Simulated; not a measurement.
CaI2:
Space group P-3m1 (No. 164); a = 4.4330 Å, b = 4.4330 Å, c = 6.9226 Å, α = 90.00°, β = 90.00°, γ = 120.00°

| atom | site | symmetry | x | y | z |
|---|---|---|---|---|---|
| Ca | 1a | -3m. | 0.0000 | 0.0000 | 0.0000 |
| I | 2d | 3m. | 0.3333 | 0.6667 | 0.2574 |

Relaxed with PBE+D3(BJ).

### Question
Tabulate the valence density and the electron localisation function along the shortest Ca–I contact (3.12 Å), DFT-PBE+D3(BJ) with PAW potentials.

### Answer


```
distance from Ca (Å)  density (e/Å³)   ELF
--------------------  --------------  ----
0.31                            5.76  0.82
0.47                            4.22  0.86
0.62                            2.52  0.86
0.78                            1.24  0.79
0.94                            0.53  0.53
1.09                            0.25  0.17
1.25                            0.16  0.09
1.40                            0.16  0.20
1.56                            0.20  0.54
1.72                            0.27  0.77
1.87                            0.40  0.79
2.03                            0.58  0.72
2.18                            0.84  0.65
2.34                            1.26  0.58
2.50                            3.29  0.46
2.65                            8.19  0.28
2.81                           13.85  0.17
```

The density is the valence pseudo-density with augmentation charge, so density and ELF within about 1 Å of a nucleus are not all-electron values.

The first step of the workflow began from a Materials Project structure, measured or hypothetical; the Crystallography Open Database files this formula in space group No. 164, but the cells were not matched. Whether it is the stable phase at ambient conditions was not checked. The cell was relaxed with PBE+D3(BJ) under the symmetry of its start; phonons on a q-mesh show no instability. Scalar-relativistic: spin–orbit coupling is off unless named, which matters more the heavier the elements.

Potentials: the later of the program's two PAW sets.
